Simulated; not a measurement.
**AgBiTeSe under strains and displacements**

These are results of DFT PBE, scalar-relativistic, plane waves, PAW, not measurements.

Settings: cutoff 420 eV, Γ-centred mesh 10×10×8 on the computed 4-atom cell, Gaussian smearing of 0.10 eV; no spin polarisation.

Reference cell:

```yaml
crystal:
  lattice:
    - [4.20219, 0.00000, 0.00000]
    - [0.00000, 4.20219, 0.00000]
    - [0.00000, 0.00000, 6.29225]
  atoms:
    - { symbol: Ag, position: [0.00000, 0.00000, 0.00000] }
    - { symbol: Bi, position: [0.50000, 0.50000, 0.50000] }
    - { symbol: Te, position: [0.50000, 0.50000, 0.00000] }
    - { symbol: Se, position: [0.00000, 0.00000, 0.50000] }
```

Each variant moves atoms of this cell by the vectors given, if any (Å), and then applies a symmetric strain (tensor components, Cartesian axes). The reference cell isn't relaxed at this level. Energies are per atom at zero smearing, counted from the lowest variant. Pressure is positive in compression.

1. strain (xx yy zz yz xz xy, %) 0.50 0.50 -5.50 0.00 0.00 0.00
2. strain (xx yy zz yz xz xy, %) 1.85 1.85 0.35 0.00 0.00 0.00
3. strain (xx yy zz yz xz xy, %) 3.81 3.81 2.31 0.00 0.00 0.00

```tsv
result	ΔE (meV/atom)	P (GPa)
A	0.0	-2.15
B	17.3	2.70
C	35.7	-4.36
```

Task: Which variant gave which result?

Result: A is 2, B is 1, C is 3. The pressure falls as the cell grows: from the smallest volume to the largest the variants are 1, 2, 3.

Spin–orbit coupling is left out, which can shift energies with elements as heavy as these.

Run times: 3 timed runs behind this (PBE single point; inputs of 4 atoms) took 28 to 30 s of wall time each, on one thread (processor not recorded). Launch command: `dft run input.yaml --threads 1 --pin off --max-ram 1331MiB --backend cpu --events-out ev --progress --plain --runs-dir out`. The program was a development build.
